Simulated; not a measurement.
Ta$_{2}$BN:
```cif
data_B3N3Ta6
_chemical_formula_sum 'Ta6 N3 B3'
_space_group_name_H-M_alt 'R-3m :H'
_space_group_IT_number 166
_space_group_name_Hall '-R 3 2"'
_cell_length_a 3.16026
_cell_length_b 3.16026
_cell_length_c 15.54865
_cell_angle_alpha 90.000
_cell_angle_beta 90.000
_cell_angle_gamma 120.000
loop_
_atom_site_label
_atom_site_type_symbol
_atom_site_symmetry_multiplicity
_atom_site_Wyckoff_symbol
_atom_site_fract_x
_atom_site_fract_y
_atom_site_fract_z
_atom_site_occupancy
Ta1 Ta 6 c 0.00000 0.00000 0.25238 1
N1 N 3 b 0.00000 0.00000 0.50000 1
B1 B 3 a 0.00000 0.00000 0.00000 1
```
(The calculation used a cell of 4 atoms; values per cell refer to that cell.)

Relaxed at zero pressure with the unnamed program at the PBEsol level (PAW).

The volume is lowered by 6 % and shape and atoms relax at that volume. What pressure results, and how do the axes share the change?

21.3 GPa; a -2.0 %, b -2.0 %, c -2.2 %; the energy rises by 42 meV/atom.

Give the new structure.


Space group R-3m, hexagonal axes (No. 166); a = 3.0980 Å, b = 3.0980 Å, c = 15.2087 Å, α = 90.00°, β = 90.00°, γ = 120.00°

```
atom  site  symmetry       x       y       z
----  ----  --------  ------  ------  ------
Ta      6c        3m  0.0000  0.0000  0.2517
N       3b       -3m  0.0000  0.0000  0.5000
B       3a       -3m  0.0000  0.0000  0.0000
```

The phase is kept; no other phase was compared at this pressure.

The start of the workflow was typed in or built on a structure type; neither database checked (COD, Materials Project) lists it. Whether it is the stable phase at ambient conditions was not checked. Symmetry was held in the PBEsol relaxation; its stability against distortions is not shown here. No spin polarisation was allowed. Spin–orbit coupling is left out wherever it is not named.

Potentials: the earlier of the program's two PAW sets. The files were generated under PBE; for other functionals the program regenerates the frozen cores, and for LDA and PBEsol the local potential too.
